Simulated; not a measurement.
BP:
```xyz
2
Lattice="0.0000 2.2682 2.2682 2.2682 0.0000 2.2682 2.2682 2.2682 0.0000" Properties=species:S:1:pos:R:3 pbc="T T T"
B      1.1341     1.1341     1.1341
P      2.2682     2.2682     2.2682
```

Relaxed with r²SCAN.

### Question
Give charges and volumes of the independent atoms from Bader basins, the unnamed program at the r²SCAN level (PAW).

### Answer


```json
[
 {"atom": "B1", "Bader charge (e)": "+0.64", "Bader volume (Å³)": "6.5"},
 {"atom": "P2", "Bader charge (e)": "-0.64", "Bader volume (Å³)": "16.9"}
]
```

Space group F-43m (zinc blende). The cell was relaxed with r²SCAN under the symmetry of its start; phonons on a q-mesh show no instability. The volume moved by 17 % from the start of the relaxation.

Potentials: the later of the program's two PAW sets.
